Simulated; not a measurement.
Rb (bcc (W type)), relaxed and computed with several functionals (plane waves, PAW). Much of their spread follows the volume that each gives.

```csv
functional,V (Å³/atom),B₀ by P(V) fit (GPa)
PBEsol,86.53,?
r²SCAN,94.93,2.6
LDA,77.46,3.6
PBE,91.19,2.8
PBE+D3(BJ),85.86,3.2
```

### Question
Fit a straight line to ln B₀ against ln V and predict the withheld value.

### Answer
Least squares on the 4 shown rows: ln B₀ = -1.61 × ln V + (8.299), with a scatter of 2 %. For PBEsol this gives 3.1. The run itself gave 2.9, a little below the line. With so few rows and such rounded moduli, a gap this small doesn't show that PBEsol departs from the trend.

All cells were relaxed under the symmetry of their starts (and spin orders); stability against distortions was not tested throughout. Scalar-relativistic: spin–orbit coupling is off unless named, which matters more the heavier the elements.

Potentials: the later of the program's two PAW sets.

The program is a plane-wave DFT code.
